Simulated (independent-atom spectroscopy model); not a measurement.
## CoSi₂: X-ray fluorescence

Material: CoSi₂, density 4.95 g/cm³ (nominal value). Calculated with the Sherman equation for a thick sample under monochromatic light: primary fluorescence only, ideal detector. Only a fixed set of main lines is modelled (Kα, Kβ; from Sc Lℓ, Lη, Lα, Lβ1-4,6,15, Lγ1-3; from Gd Mα and Mβ, which are rough), and Siegbahn partners within 80 eV are merged at their weighted mean. Lines under 1 keV or 0.3 % are left out.

Conditions: 17.479 keV photons, incidence 30°, take-off 60° from the surface.

```tsv
energy (keV)	assignment	relative intensity	depth (μm)
6.925	Co Kα1,2	100.0	14
7.649	Co Kβ1,3	16.1	17
```

The depth is the 1/e sampling depth of each line in this geometry.

No peak is listed for Si: its lines are not excited, lie outside the range or fall under the cut.
